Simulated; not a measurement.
**AgAt (space group F-43m, from a cell of AgI)**

Method: r²SCAN, scalar-relativistic; no spin polarisation; PAW, 600 eV, 8×8×8 k-mesh, Gaussian smearing of 0.05 eV. The datasets are the program's generated set soft_2.

```yaml
crystal:
  lattice:
    - [0.00000, 3.38084, 3.38084]
    - [3.38084, 0.00000, 3.38084]
    - [3.38084, 3.38084, 0.00000]
  atoms:
    - { symbol: Ag, position: [0.00000, 0.00000, 0.00000] }
    - { symbol: At, position: [0.75000, 0.75000, 0.75000] }
```

The cell came from substitution into a structure type; whether the compound takes it is for experiment to say.

Cell and atoms are those of this level's equilibrium.

Elastic constants come from the stress of slightly strained cells with relaxed atoms, in GPa, Voigt order xx, yy, zz, yz, xz, xy in the Cartesian frame of the vectors above.

```
30.2 25.5 25.5  0.0  0.0  0.0
25.5 30.2 25.5  0.0  0.0  0.0
25.5 25.5 30.2  0.0  0.0  0.0
 0.0  0.0  0.0  7.1  0.0  0.0
 0.0  0.0  0.0  0.0  7.1  0.0
 0.0  0.0  0.0  0.0  0.0  7.1
```

Problem. Is the crystal mechanically stable, and what are its polycrystalline moduli?

Solution. Stable against homogeneous strain: the smallest eigenvalue of the tensor is 4.6 GPa. Hill averages: K = 27 GPa, G = 4.5 GPa, E = 12.9 GPa, ν = 0.42.

For a cubic crystal three numbers say it all: C11 = 30.2, C12 = 25.5, C44 = 7.1 GPa. K = (C11 + 2C12)/3 = 27.1 GPa. The two shear moduli are C44 and C′ = (C11 − C12)/2 = 2.3 GPa, so Zener's ratio C44/C′ is 3.05: the crystal is stiffest along ⟨111⟩ and softest along ⟨100⟩. The Cauchy pressure C12 − C44 is 18 GPa; pair forces would make it zero if every atom sat on a centre of inversion, which isn't so here, so internal relaxation also enters.

The equation of state, an independent route, gives B0 = 27 GPa, against 27 GPa here.

Cost: 5.9 min on 2 threads of Arm Neoverse N1, with other jobs on the host, peak memory 0.9 GiB.

 Scalar-relativistic only: spin–orbit splittings of the heavy atoms' levels are missing. The cutoff lies a little under the one recommended for one of the datasets.
